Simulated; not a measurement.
With r²SCAN+D4 in a plane-wave PAW code, Te$_{2}$Mo in the hexagonal phase (P-6m2; Te on 2h, Mo on 1a) relaxes to a = 3.542 Å, c = 7.909 Å. Te has 3 nearest neighbours from 2.72 Å (trigonal pyramidal); Mo has 6 nearest neighbours from 2.72 Å (trigonal prismatic). Against the elements it lies at -0.28 eV/atom, with no fitted shifts.

It is gapped at this level: 1.13 eV (smallest direct gap 1.15 eV). The valence maximum lies at H and the conduction minimum at K (2 equivalent valleys). The electron mass is 0.58, 0.58, 14 mₑ (principal values). The hole mass is 0.62, 0.62, 3.5 mₑ (principal values).

Bader charges are Te -0.34, Mo +0.68 e.

The workflow started from a Materials Project entry (that database holds measured and hypothetical structures alike); the Crystallography Open Database copy checked does not list it. It is not the phase usual at ambient conditions (space group No. 194). The cell was relaxed with r²SCAN+D4 under the symmetry of its start; whether a distortion lowers the energy is not shown. The run is not spin-polarised. The references are the lowest solids computed at this level, not always the standard phases. Scalar-relativistic: spin–orbit coupling is off unless named, which matters more the heavier the elements.

Potentials: the later of the program's two PAW sets.
